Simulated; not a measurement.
A plane-wave DFT run (scalar-relativistic PAW potentials unless the input names others): input and command.

```yaml
crystal:
  lattice:
    - [3.2730731501, 0.0, 0.0]
    - [-1.6365365751, 2.8345644965, 0.0]
    - [0.0, 0.0, 28.891258067]
  atoms:
    - { symbol: Mo, position: [0.33333333, 0.66666667, 0.26962314] }
    - { symbol: Mo, position: [0.33333333, 0.66666667, 0.73037686] }
    - { symbol: Mo, position: [0.66666667, 0.33333333, 0.5] }
    - { symbol: Se, position: [0.66666667, 0.33333333, 0.2118519] }
    - { symbol: Se, position: [0.66666667, 0.33333333, 0.67258071] }
    - { symbol: Se, position: [0.66666667, 0.33333333, 0.32741929] }
    - { symbol: Se, position: [0.66666667, 0.33333333, 0.7881481] }
    - { symbol: S, position: [0.33333333, 0.66666667, 0.5528047] }
    - { symbol: S, position: [0.33333333, 0.66666667, 0.4471953] }
basis:
  ecutwfc: 500
kpoints:
  mp_grid: { grid: [12, 12, 1] }
hamiltonian:
  xc: r2scan
scf:
  occupations: { method: fixed }
  max_iter: 50
output:
  forces: true
  eigenvalues: true
  stress: true
relax:
  adjacent_minimum: "off"
  f_tol: 0.02
  max_steps: 70
  cell: { stress_tol: 0.1 }
```

```bash
dft run input.yaml --threads 2 --pin off --max-ram 5120MiB --backend cpu --events-out ev --progress --plain --runs-dir out
```

Abridged log:
```
Basis set: ecut = 500 eV, 6711 PW (Γ), exchange–correlation on 96×96×864 points (64 copies of the dense FFT grid, shifted against one another)
Bands: 71, of which v1, the nominal top of the filled ones, is band 59 counted from 1 (58 counted from 0)
Symmetry: 12 space group operations
k-points: 19 of 144 (time reversal used)
SCF iter   1: F=—  HF=-38634.150177 eV  |F-HF|=—  |Δ(HF+E_count)|=         —  Δρ=9.64e-3  dr2=5.83e-1  dr2_τ=1.15e-1  ethr=1.77e-3  ⟨swp⟩=5.0  Hψ=4466  notcnv=0  defer=136
SCF iter   2: F=—  HF=-38634.210479 eV  |F-HF|=—  |Δ(HF+E_count)|=   6.03e-2  Δρ=5.11e-3  dr2=1.22e-1  dr2_τ=2.98e-2  ethr=4.94e-4  ⟨swp⟩=2.2  Hψ=2038  notcnv=0  defer=168
SCF iter   3: F=—  HF=-38634.202633 eV  |F-HF|=—  |Δ(HF+E_count)|=   7.85e-3  Δρ=2.67e-3  dr2=1.34e-2  dr2_τ=7.26e-4  ethr=1.04e-4  ⟨swp⟩=2.0  Hψ=1688  notcnv=0  defer=184
SCF iter   4: F=—  HF=-38634.208251 eV  |F-HF|=—  |Δ(HF+E_count)|=   5.62e-3  Δρ=9.45e-4  dr2=7.71e-3  dr2_τ=4.74e-4  ethr=1.14e-5  ⟨swp⟩=3.1  Hψ=2120  notcnv=0  defer=190
SCF iter   5: F=—  HF=-38634.207545 eV  |F-HF|=—  |Δ(HF+E_count)|=   7.06e-4  Δρ=3.49e-4  dr2=8.34e-4  dr2_τ=3.09e-5  ethr=6.54e-6  ⟨swp⟩=2.1  Hψ=1696  notcnv=0  defer=189
SCF iter   6: F=—  HF=-38634.207443 eV  |F-HF|=—  |Δ(HF+E_count)|=   1.02e-4  Δρ=1.49e-4  dr2=1.86e-4  dr2_τ=1.04e-5  ethr=7.07e-7  ⟨swp⟩=2.7  Hψ=2315  notcnv=0  defer=187
SCF iter   7: F=—  HF=-38634.207430 eV  |F-HF|=—  |Δ(HF+E_count)|=   1.32e-5  Δρ=7.67e-5  dr2=5.58e-5  dr2_τ=2.50e-6  ethr=1.58e-7  ⟨swp⟩=2.3  Hψ=1658  notcnv=0  defer=182
SCF iter   8: F=—  HF=-38634.207634 eV  |F-HF|=—  |Δ(HF+E_count)|=   2.04e-4  Δρ=3.60e-5  dr2=7.53e-6  dr2_τ=5.25e-7  ethr=4.73e-8  ⟨swp⟩=2.1  Hψ=1664  notcnv=0  defer=182
SCF iter   9: F=—  HF=-38634.207634 eV  |F-HF|=—  |Δ(HF+E_count)|=   4.49e-8  Δρ=1.03e-5  dr2=5.11e-7  dr2_τ=4.13e-8  ethr=6.38e-9  ⟨swp⟩=2.3  Hψ=1783  notcnv=0  defer=182
SCF iter  10: F=-38634.207634 eV  HF=-38634.207634 eV  |F-HF|=3.13e-10  |Δ(HF+E_count)|=   1.82e-7  Δρ=2.94e-6  dr2=4.96e-8  dr2_τ=1.24e-9  ethr=8.47e-11  ⟨swp⟩=13.4  Hψ=7121  notcnv=0
SCF 1 converged in 10 iterations: F = -38634.207634 eV  dr2 = 4.96e-8
relax step   1: F+E_penalty+E_count = -38634.20763403 eV  Δ(F+E_penalty+E_count) = +0.000e0 eV  max|allowed force component| = 1.262e-2 eV/Å  Δτ_max = 0.0000 Å  P = -0.027 GPa  Ω = 268.045 Å³  (10 SCF iters, dr2 threshold 1.00e-7 eV, accepted)
Initial density: handed on by an earlier stage of this run
Initial wavefunctions: pseudopotential atomic-orbital guess (no wavefunctions were taken with the density)
SCF iter   1: F=—  HF=-38634.207423 eV  |F-HF|=—  |Δ(HF+E_count)|=         —  Δρ=2.94e-6  dr2=4.78e-8  dr2_τ=1.30e-9  ethr=1.10e-7  ⟨swp⟩=4.9  Hψ=8818  notcnv=0  defer=189
SCF iter   2: F=—  HF=-38634.207634 eV  |F-HF|=—  |Δ(HF+E_count)|=   2.11e-4  Δρ=1.86e-6  dr2=1.64e-8  dr2_τ=7.71e-10  ethr=4.05e-11  ⟨swp⟩=4.0  Hψ=3250  notcnv=0  defer=187
SCF iter   3: F=—  HF=-38634.207634 eV  |F-HF|=—  |Δ(HF+E_count)|=   8.80e-9  Δρ=1.17e-6  dr2=6.93e-9  dr2_τ=2.32e-10  ethr=1.39e-11  ⟨swp⟩=2.0  Hψ=1548  notcnv=0  defer=187
SCF iter   4: F=—  HF=-38634.207634 eV  |F-HF|=—  |Δ(HF+E_count)|=   8.08e-9  Δρ=3.53e-7  dr2=1.02e-9  dr2_τ=1.37e-10  ethr=5.87e-12  ⟨swp⟩=2.0  Hψ=1767  notcnv=0  defer=187
SCF iter   5: F=-38634.207634 eV  HF=-38634.207634 eV  |F-HF|=2.26e-10  |Δ(HF+E_count)|=  6.55e-11  Δρ=1.91e-7  dr2=2.28e-10  dr2_τ=1.19e-11  ethr=1.00e-12  ⟨swp⟩=13.5  Hψ=6927  notcnv=0
SCF 2 converged in 5 iterations: F = -38634.207634 eV  dr2 = 2.28e-10
SCF converged after 5 iterations
Free energy (F): -38634.207634 eV
Harris-Foulkes:  -38634.207634 eV  (|F-HF|=2.26e-10)
Internal energy: -38634.207634 eV  (E = F + TS)
E sigma→0 (E₀):  -38634.207634 eV
Fermi energy:    5.637259 eV
--- Forces (eV/Å), atoms counted from 1 ---
  atom   1  Mo     0.00000000     0.00000000    -0.00364092
  atom   2  Mo     0.00000000     0.00000000     0.00364092
  atom   3  Mo     0.00000000     0.00000000     0.00000000
  atom   4  Se     0.00000000     0.00000000     0.00250686
  atom   5  Se     0.00000000     0.00000000    -0.00491318
  atom   6  Se     0.00000000     0.00000000     0.00491318
  atom   7  Se     0.00000000     0.00000000    -0.00250686
  atom   8  S      0.00000000     0.00000000     0.01266283
  atom   9  S      0.00000000     0.00000000    -0.01266283
--- Stress (GPa, compression-positive) ---
       -0.039984       0.000000       0.000000
        0.000000      -0.039984       0.000000
        0.000000       0.000000      -0.002169
  P = ⅓ Tr σ = -0.0274 GPa (-0.274 kbar)
--- Relaxed structure (1 steps of the walk, 1 accepted, 1 SCFs on fresh bases) ---
  F+E_penalty+E_count = -38634.20763406 eV   max|allowed force component| = 1.266e-2 eV/Å   (the final SCF, on the basis selected at the relaxed cell)
  cell:  # Å, volume = 268.0455 Å³
    - [3.27307315, 0.0, 0.0]
    - [-1.63653657, 2.83456449, 0.0]
    - [0.0, 0.0, 28.891258067]
  atoms:
    - { symbol: Mo, position: [0.33333333, 0.66666666, 0.26962313] }
    - { symbol: Mo, position: [0.33333333, 0.66666666, 0.73037685] }
    - { symbol: Mo, position: [0.66666666, 0.33333333, 0.49999999] }
    - { symbol: Se, position: [0.66666666, 0.33333333, 0.21185189] }
    - { symbol: Se, position: [0.66666666, 0.33333333, 0.67258070] }
    - { symbol: Se, position: [0.66666666, 0.33333333, 0.32741928] }
    - { symbol: Se, position: [0.66666666, 0.33333333, 0.78814809] }
    - { symbol: S, position: [0.33333333, 0.66666666, 0.55280469] }
    - { symbol: S, position: [0.33333333, 0.66666666, 0.44719529] }
```

One setting here is unusual or wrong in general: fixed occupations typed without regard to the gap (scf.occupations: {"method": "gaussian", "width": 0.02} → {"method": "fixed"}). For this cell it did little harm to the result: the run converged in 15 SCF iterations over all its steps (reference: 15) with an energy at zero smearing within 0.01 meV/atom of the reference's, a relaxed volume of 29.78 Å³/atom, pressure -0.03 GPa, largest force 0.013 eV/Å, gap on the mesh 0.65 eV. A reference run from the same start on usual settings converged, and the end of its own relaxation has a relaxed volume of 29.78 Å³/atom, pressure -0.03 GPa, largest force 0.013 eV/Å, gap on the mesh 0.65 eV.

It took 84 s on 2 threads of Arm Neoverse V2, on a shared host, peak memory 0.88 GiB.